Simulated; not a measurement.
CdS and its competing phases

Theory: DFT PBE, scalar-relativistic, plane waves, PAW. Settings: cutoff 420 eV, Γ-centred meshes spaced at most about 0.3 Å⁻¹, and about 0.25 Å⁻¹ or finer for metals (2π included), Gaussian smearing. No spin polarisation.

Formation energies are uncorrected and refer to the elements' standard structures at the same level.

Temperature and zero-point effects are left out. Weakly bound directions are ill-defined at this level, which has no dispersion term (Pmmm), and this can change margins and order among such cells. The reference form of S is held partly by dispersion forces, which this level lacks.

The competitors are the elements and 3 reference phases of this chemical system (from databases or known types: Cd2S, CdS, CdS2), relaxed at the same level; other known phases may be missing.

The candidate was reached from: random cell.

```xyz
4
Lattice="3.1979 0.0000 0.0000 0.0000 5.9451 0.0000 0.0000 0.0000 7.7332" Properties=species:S:1:pos:R:3 pbc="T T T"
Cd    1.5989    0.0000    1.3758
Cd    1.5989    0.0000    6.3573
S     1.5989    4.9101    3.8666
S     1.5989    1.0350    3.8666
```

Question: Is it stable, and against what?

Answer: Not the lowest form: another structure of the same formula lies lower. Its formation energy is 0.200 eV/atom. The lowest competing phase at this composition is this:

```tsv
phase	space group	source	share of atoms	ΔE_f (eV/atom)
CdS	P6_3mc (No. 186)	COD	1.0000	-0.660
```

The candidate lies 0.86 eV/atom above this phase. The candidate matches no cell in the subsets of the Crystallography Open Database and the Materials Project at hand. The margin is far too high for a likely synthesis. It holds S–S pairs (shortest 2.07 Å).
